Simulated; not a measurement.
TlBr (CsCl type, Pm-3m), the unnamed program at the r²SCAN+D4 level (PAW): ε∞ = 5.47, cell volume 63.58 Å³. Infrared-active transverse modes:

```json
[
 {"ω_TO (cm⁻¹)": "35.0", "oscillator strength S_xx (e²/amu)": "0.07573"}
]
```

Q: Compute the static dielectric constant.

A: Each mode adds (4.921e7/V) S/ω²: 47.86. So ε0 = 53.3.

Q: What LO frequency does the Lyddane–Sachs–Teller relation give?

A: ω_LO = ω_TO √(ε0/ε∞) = 109 cm⁻¹.

Symmetry was held in the r²SCAN+D4 relaxation; phonons on a q-mesh show no instability. Scalar-relativistic: spin–orbit coupling is off unless named, which matters more the heavier the elements.

Potentials: the later of the program's two PAW sets.
